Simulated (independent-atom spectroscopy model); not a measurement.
Calculated thin-foil intensities (RBEB ionisation, xraylib yields and rates) for an ideal detector. Only a fixed set of main lines is modelled (Kα, Kβ; from Sc Lℓ, Lη, Lα, Lβ1-4,6,15, Lγ1-3; from Gd Mα and Mβ, which are rough), and Siegbahn partners within 80 eV are merged at their weighted mean. Lines under 0.5 % are left out. Conditions: 80 keV beam, spectrum up to 10 keV.

Q: Every element of the compound shows at least one peak. Which elements are present, and in what ratio?

```tsv
energy (keV)	relative intensity
0.743	1.6
0.851	21.9
0.868	6.0
0.940	1.2
1.582	100.0
1.633	27.8
2.905	1.7
3.112	0.51
3.286	44.6
3.487	17.4
3.559	4.5
3.714	4.9
3.922	2.0
4.160	0.86
6.753	2.1
7.472	19.3
7.650	46.3
7.857	0.52
8.265	2.6
8.607	3.7
8.709	19.5
8.847	4.9
9.048	7.9
```

In this model the signal per atom, relative to the largest, is 0.548 for the peak at 0.851, 1.00 for the peak at 1.582, 0.558 for the peak at 3.286.

A: Lu₅In₄Ni₂. Assignments: 0.743 Ni Lℓ, 0.851 Ni Lα1,2, 0.868 Ni Lβ1, 0.940 Ni Lβ3,4, 1.582 Lu Mα1,2, 1.633 Lu Mβ, 2.905 In Lℓ, 3.112 In Lη, 3.286 In Lα1,2, 3.487 In Lβ1, 3.559 In Lβ3,4, 3.714 In Lβ2,15, 3.922 In Lγ1, 4.160 In Lγ2,3, 6.753 Lu Lℓ, 7.472 Ni Kα1,2, 7.650 Lu Lα1,2, 7.857 Lu Lη, 8.265 Ni Kβ1,3, 8.607 Lu Lβ4, 8.709 Lu Lβ1, 8.847 Lu Lβ3, 9.048 Lu Lβ2,15. Intensity over signal per atom gives Ni 21.9/0.548 ≈ 40, Lu 100.0/1.00 ≈ 100, In 44.6/0.558 ≈ 80, in the ratio 2 : 5 : 4.
